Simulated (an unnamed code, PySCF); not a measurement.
# Data sheet of F2Y+ (SMILES [F][Y+][F])

**Molecular properties.** Highest occupied level: -16.05 eV (B3LYP/def2-TZVPD, PySCF) [1]. Highest occupied level: -18.34 eV (M06-2X/def2-TZVPD, PySCF) [2]. Highest occupied level: -14.47 eV (PBE/def2-TZVPD, PySCF) [1]. Highest occupied level: -16.33 eV (PBE0/def2-TZVPD, PySCF) [2]. Mean static polarisability: 22.3 bohr³ (B3LYP/def2-TZVPD, PySCF) [1]. Mean static polarisability: 21.0 bohr³ (M06-2X/def2-TZVPD, PySCF) [2]. Mean static polarisability: 23.8 bohr³ (PBE/def2-TZVPD, PySCF) [1]. Mean static polarisability: 21.9 bohr³ (PBE0/def2-TZVPD, PySCF) [2]. Orbital gap: 7.47 eV (B3LYP/def2-TZVPD, PySCF) [1]. Orbital gap: 10.55 eV (M06-2X/def2-TZVPD, PySCF) [2]. Orbital gap: 5.57 eV (PBE/def2-TZVPD, PySCF) [1]. Orbital gap: 8.21 eV (PBE0/def2-TZVPD, PySCF) [2]. Vertical electron affinity (to the doublet; negative means unbound): 6.16 eV (RI-MP2/CBS(def2-TZVPPD,def2-QZVPPD)+[CCSD(T)-MP2]/def2-TZVPPD, the unnamed code) [3].

[1] gas phase, geometry B3LYP-D3(BJ)/def2-TZVP. [2] gas phase, geometry PBE-D3(BJ)/def2-TZVP. [3] geometry B3LYP-D3(BJ)/def2-TZVP (unnamed code). Frozen core, no spin-orbit coupling.

Each value carries the errors of the level beside it; levels differ from row to row.
